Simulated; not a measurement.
Relaxed TiSe2 (CdI2 type):

```xyz
6
Lattice="6.9621 0.0000 0.0000 -1.7405 3.0147 0.0000 0.0000 0.0000 5.8719" Properties=species:S:1:pos:R:3 pbc="T T T"
Ti     0.0000     0.0000     0.0000
Ti     3.4810     0.0000     0.0000
Se     1.7405     1.0049     1.5540
Se     5.2216     1.0049     1.5540
Se     0.0000     2.0098     4.3179
Se     3.4810     2.0098     4.3179
```

Scan: atom 1 (Ti, nearest neighbour Se at 2.540 Å; its periodic images, 3.5 Å or more away, move with it) is displaced along Cartesian x, direction (1.000, 0.000, 0.000) in Cartesian axes, by s. The other atoms stay.

Calculation: PBE-D3(BJ) (plane waves to 420 eV, PAW, scalar-relativistic). k mesh 6×12×7 (Γ-centred), Fermi-Dirac smearing 0.05 eV. The energy includes the smearing's −TS. Stress and pressure are positive under compression. With partly filled bands, energies and forces of such displacements shift with the k mesh and the smearing. TiSe2 is run without spin polarisation. TiSe2 was relaxed with its symmetry unable to fall. ΔE is measured from the undisplaced structure.

```
s (Å)   ΔE (eV/cell)  P (GPa)
------  ------------  -------
-0.250             ?      1.2
-0.200         0.155      0.8
-0.150         0.086      0.4
-0.100             ?      0.2
-0.050         0.009      0.0
0.000          0.000      0.0
0.050          0.009      0.0
0.100              ?      0.2
0.150          0.086      0.4
0.200          0.155      0.8
0.250              ?      1.2
```

Problem. What belongs in the gaps?

Solution. 
- -0.250, ΔE (eV/cell): 0.248
- -0.100, ΔE (eV/cell): 0.038
- 0.100, ΔE (eV/cell): 0.038
- 0.250, ΔE (eV/cell): 0.248

(For displaced atoms, the force is minus the slope of the energy, and its curvature is a force constant, which sets phonon frequencies.)
